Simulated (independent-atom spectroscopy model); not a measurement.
## X-ray reflectivity of Au / CuO / SrTiO₃

Calculated: specular X-ray reflectivity by Parratt recursion with Névot-Croce roughness and Henke factors; no beam divergence or background; θ is the grazing angle of incidence, not 2θ. Photon energy 8047.8 eV; layers from the top.

```
 layer  density (g/cm³)  thickness (nm)  roughness of its top (nm)
    Au            18.76            52.9                       0.16
   CuO             5.91            44.8                        0.6
SrTiO₃             5.12       substrate                       0.57
```

| θ (°) | log₁₀ R |
| --- | --- |
| 0.06 | -0.01 |
| 0.07 | -0.01 |
| 0.08 | -0.01 |
| 0.09 | -0.01 |
| 0.1 | -0.02 |
| 0.11 | -0.02 |
| 0.12 | -0.02 |
| 0.13 | -0.02 |
| 0.14 | -0.02 |
| 0.15 | -0.03 |
| 0.16 | -0.03 |
| 0.17 | -0.03 |
| 0.18 | -0.03 |
| 0.19 | -0.03 |
| 0.2 | -0.03 |
| 0.21 | -0.04 |
| 0.22 | -0.04 |
| 0.23 | -0.04 |
| 0.24 | -0.04 |
| 0.25 | -0.05 |
| 0.26 | -0.05 |
| 0.27 | -0.05 |
| 0.28 | -0.05 |
| 0.29 | -0.06 |
| 0.3 | -0.06 |
| 0.31 | -0.06 |
| 0.32 | -0.06 |
| 0.33 | -0.07 |
| 0.34 | -0.07 |
| 0.35 | -0.07 |
| 0.36 | -0.08 |
| 0.37 | -0.08 |
| 0.38 | -0.09 |
| 0.39 | -0.09 |
| 0.4 | -0.09 |
| 0.41 | -0.10 |
| 0.42 | -0.11 |
| 0.43 | -0.11 |
| 0.44 | -0.12 |
| 0.45 | -0.13 |

Away from its ends the grid shows no minima deeper than 0.02 in log₁₀ R, and log₁₀ R is -0.1 at 0.45°.
